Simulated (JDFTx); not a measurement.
System: YCu(100) (Pm-3m bulk; lattice of mp-712, not re-optimised at this level), 1x1 cell of 5 atoms in 5 planes (Y outermost, slab composition Y3Cu2), area 11.96 Å² a face, 6.9 Å between the outermost planes in a cell 22.9 Å high; k mesh 6×6×1, Fermi width 0.01 Ha, no spin polarisation. Whether this polymorph is the ambient one wasn't checked.

Computed with JDFTx (a modified build): PBE, GBRV ultrasoft potentials, plane waves to 20/100 Ha. Vacuum. The outer atoms relax from bulk positions, keeping the cell's symmetry; the lattice is not PBE's own optimum in this code, and that strain can shift the moves by a few hundredths of an ångström. Input:

```
lattice \
  6.5348997061 0.0000000000 0.0000000000 \
  0.0000000000 6.5348997061 0.0000000000 \
  0.0000000000 0.0000000000 43.2747282539
coords-type Lattice
ion Cu 0.5000000000 0.5000000000 -0.0755048030 0
ion Cu 0.5000000000 0.5000000000 0.0755048030 0
ion Y 0.0000000000 0.0000000000 -0.1510096070 1
ion Y 0.0000000000 0.0000000000 0.0000000000 0
ion Y 0.0000000000 0.0000000000 0.1510096070 1
ion-species pseudo/cu_pbe_v1.2.upf
ion-species pseudo/y_pbe_v1.4.upf
elec-cutoff 20 100
elec-ex-corr gga-PBE
coulomb-interaction Slab 001
coulomb-truncation-embed 0 0 0
kpoint-folding 6 6 1
elec-smearing Fermi 0.01
lcao-params 10
elec-n-bands 48
electronic-scf nIterations 100 energyDiffThreshold 1e-07
ionic-minimize nIterations 10 energyDiffThreshold 1e-5 knormThreshold 4e-4
dump-name vac.$VAR
dump End State Ecomponents EigStats BandEigs Forces ElecDensity IonicPositions Fillings Kpoints Dtot
```

Problem. How far do the free atoms of the upper face move along the normal, and how much energy is released?

Solution. Y (atom 5) -0.07 Å (positive: outward). The free energy falls by 0.017 eV per cell, 12 mJ/m².
